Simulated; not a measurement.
Consider the following.

LaSb:
```cif
data_LaSb
_chemical_formula_sum 'La1 Sb1'
_space_group_name_H-M_alt 'P 1'
_space_group_IT_number 1
_cell_length_a 4.63091
_cell_length_b 4.63091
_cell_length_c 4.63091
_cell_angle_alpha 60.000
_cell_angle_beta 60.000
_cell_angle_gamma 60.000
loop_
_space_group_symop_operation_xyz
  'x, y, z'
loop_
_atom_site_label
_atom_site_type_symbol
_atom_site_fract_x
_atom_site_fract_y
_atom_site_fract_z
_atom_site_occupancy
La1 La 0.00000 0.00000 0.00000 1
Sb1 Sb 0.50000 0.50000 0.50000 1
```

This is the PBE-relaxed structure.

Problem. All from PBE (plane waves, PAW), unless another level is named. Predict the electronic character.

Solution. metallic (no gap).

Problem. Next, the density of states at the Fermi level?

Solution. 0.09 states/eV per atom (mean over ±0.08 eV).

Problem. Next, the formation energy from the elements (no fitted shifts)?

Solution. -1.28 eV/atom.

Space group Fm-3m (rock salt). The workflow started from a Materials Project entry (that database holds measured and hypothetical structures alike); the Crystallography Open Database files this formula in space group No. 225, but the cells were not matched. Its standing as an ambient phase is unchecked. The cell was relaxed with PBE under the symmetry of its start; whether a distortion lowers the energy is not shown. The references are the lowest solids computed at this level, not always the standard phases. Spin–orbit coupling is left out wherever it is not named.

Potentials: the later of the program's two PAW sets.
